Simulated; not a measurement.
Input file of a DFT run on RaTe with the program:

```yaml
crystal:
  lattice:
    - [4.8755868455, 0.0, 0.0]
    - [-2.4377934228, 4.2223820665, 0.0]
    - [0.0, 0.0, 8.5684100045]
  atoms:
    - { symbol: Ra, position: [0.0, 0.0, 0.0] }
    - { symbol: Ra, position: [0.0, 0.0, 0.5] }
    - { symbol: Te, position: [0.3333333333, 0.6666666667, 0.25] }
    - { symbol: Te, position: [0.6666666667, 0.3333333333, 0.75] }
basis:
  ecutwfc: 600
  ecutrho_ratio: 5
kpoints:
  mp_grid: { grid: [6, 6, 4] }
hamiltonian:
  xc: pbesol
scf:
  occupations: { method: gaussian, width: 0.05 }
output:
  forces: true
  stress: true
  eigenvalues: true
relax:
  f_tol: 0.01
  max_steps: 40
  cell: { stress_tol: 0.1, fix: [volume] }
```

Launched as:
```sh
dft run input.yaml --threads 4 --pin off --max-ram 4096MiB --backend cpu --events-out ev --progress --plain --runs-dir out
```

This is a trial structure: the heavier alkaline earths' oxides and chalcogenides take the rock-salt structure.

What the program printed, in part:

```
Pseudopotentials: kind: paw
Pseudopotential: Ra, paw, valence charge 20, recommended cutoff 540 eV (normal), Ra.paw
Pseudopotential: Te, paw, valence charge 16, recommended cutoff 420 eV (normal), Te.paw
Crystal: 4 atoms, lattice volume = 176.394 Å³
Basis set: ecut = 600 eV, 5855 PW (Γ), exchange–correlation on 90×90×160 points (8 copies of the dense FFT grid, shifted against one another)
Bands: 44, of which v1, the nominal top of the filled ones, is band 36 counted from 1 (35 counted from 0)
Symmetry: 24 space group operations
Space group: P63/mmc (ITA 194), of the structure as read, at distance tolerance 5.6e-5 Å
k-points: 21 of 144
Initial density: superposition of atomic densities (chi_scale 0.1, normalization cell, long waves kept (reshape's long-wave potential 0.00 eV rms))
Initial wavefunctions: pseudopotential atomic-orbital guess
Functional: x = pbesol(κ = 0.804, μ = 0.12346), c = pbesol(β = 0.046)
```

SCF trace (energy estimate counted from the last row; the run made several SCF loops, for ionic steps, more bands or searches for a lower state, numbered loop.iteration):
```
iteration  ΔE (eV)  density residual (eV)
      1.1   -2.678                 6.67e0
      1.2   -0.308                8.00e-1
      1.3   -0.008                8.01e-2
      1.4  2.5e-03                4.15e-3
      1.5  8.2e-04                1.50e-4
      1.6  6.4e-04                6.47e-6
      1.7  5.5e-04                4.17e-7
      1.8  5.5e-04                9.98e-9
      2.1  9.4e-05                3.35e-5
      2.2  6.0e-06                1.23e-5
      2.3  1.0e-06                5.20e-7
      2.4    0.000                5.85e-9
      3.1  8.8e-05                9.01e-9
      3.2  1.0e-06                1.86e-9
      3.3    0.000               2.65e-10
      3.4    0.000               1.89e-11
```

```
SCF converged after 4 iterations
Free energy (F): -44180.114410 eV
E sigma→0 (E₀):  -44180.114410 eV
Fermi energy:    8.647563 eV
--- Forces (eV/Å), atoms counted from 1 ---
  atom   1  Ra     0.00000000     0.00000000     0.00000000
  atom   2  Ra     0.00000000     0.00000000     0.00000000
  atom   3  Te     0.00000000     0.00000000     0.00000000
  atom   4  Te     0.00000000     0.00000000     0.00000000
--- Stress (GPa, compression-positive) ---
        1.251830       0.000000       0.000000
        0.000000       1.251830       0.000000
        0.000000       0.000000       1.294730
  P = ⅓ Tr σ = 1.2661 GPa (12.661 kbar)
--- Relaxed structure (2 steps of the walk, 2 accepted, 1 SCFs on fresh bases) ---
  F+E_penalty+E_count = -44180.11440957 eV   max|allowed force component| = 1.475e-17 eV/Å   (the final SCF, on the basis selected at the relaxed cell)
  cell:  # Å, volume = 176.3943 Å³
    - [4.86668, 0.00000, 0.0]
    - [-2.43334, 4.21467, 0.0]
    - [0.0, 0.0, 8.59979]
  atoms:
    - { symbol: Ra, position: [0.00000, 0.00000, 0.00000] }
    - { symbol: Ra, position: [0.00000, 0.00000, 0.50000] }
    - { symbol: Te, position: [0.33333, 0.66667, 0.25000] }
    - { symbol: Te, position: [0.66667, 0.33333, 0.75000] }
```

In short (PBEsol): energy lowered by 0.1 meV/atom, pressure 1.3 GPa, gap on the mesh 1.77 eV.

Semilocal functionals underestimate band gaps, commonly by a third or more. Spin–orbit coupling, which matters for such heavy elements, is left out.

Wall time of the runs with 4 atoms in the input: PBEsol fixed-volume relaxation, 28 s; PBEsol single point, 57 s. They ran on 4 threads (processor not recorded). This isn't a like-for-like benchmark. The program was a development build.
